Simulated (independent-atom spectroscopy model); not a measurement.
Electron backscattering and penetration of Li₆Co₂OF₁₁

Material: Li₆Co₂OF₁₁, density 3.151 g/cm³ (from a DFT-relaxed cell). Monte Carlo simulation with 6000 electron tracks, free-atom Dirac elastic cross sections and the Joy-Luo stopping power; no straggling, secondaries or channelling.

Input settings:

```yaml
task: "sem"
elements: ["Li", "Co", "O", "F"]
counts: [6, 2, 1, 11]
density: 3.151   # g/cm^3
beam_energy: [2, 7, 10]   # keV
tilt: 0   # deg
```

Beam tilt 0° from the normal.

```csv
beam (keV),backscatter coefficient,mean exit energy / beam energy,depth holding 99 % of tracks (nm),median deposition depth (nm),radius holding 90 % of exits (nm)
2,0.15,0.63,62,23,32
7,0.15,0.61,480,180,280
10,0.14,0.62,860,330,510
```

Run: 0.52 s of CPU time on 1 thread of Intel(R) Xeon(R) Processor @ 2.60GHz (shared host), peak memory 0.87 GiB.
